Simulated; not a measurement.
Mo₂N:
Space group I4₁/amd, origin choice 1 (No. 141); a = b = 4.254 Å, c = 8.025 Å, α = β = γ = 90.00°

| atom | site | symmetry | x | y | z |
|---|---|---|---|---|---|
| Mo | 8e | 2mm. | 0.0000 | 0.0000 | 0.2391 |
| N | 4b | -4m2 | 0.0000 | 0.0000 | 0.5000 |
(The calculation used a cell of 6 atoms; values per cell refer to that cell.)

Relaxed at zero pressure with the unnamed program at the PBE level (PAW).

**Question.** The volume is raised by 9 % and shape and atoms relax at that volume. What pressure results, and how do the axes share the change?

**Answer.** -20.1 GPa; a 2.2 %, b 2.2 %, c 4.3 %; the energy rises by 75 meV/atom.

**Question.** Give the new structure.

**Answer.** 
Space group I4₁/amd, origin choice 1 (No. 141); a = 4.3490 Å, b = 4.3490 Å, c = 8.3690 Å, α = 90.00°, β = 90.00°, γ = 90.00°

| atom | site | symmetry | x | y | z |
|---|---|---|---|---|---|
| Mo | 8e | 2mm. | 0.0000 | 0.0000 | 0.2455 |
| N | 4b | -4m2 | 0.0000 | 0.0000 | 0.5000 |

The phase is kept; no other phase was compared at this pressure.

Space group I4_1/amd (anti-anatase). The first step of the workflow began from a Materials Project structure, measured or hypothetical; the Crystallography Open Database files this formula in space group No. 141, but the cells were not matched. Its standing as an ambient phase is unchecked. Symmetry was held in the PBE relaxation; its stability against distortions is not shown here. The run is not spin-polarised.

Potentials: the later of the program's two PAW sets.
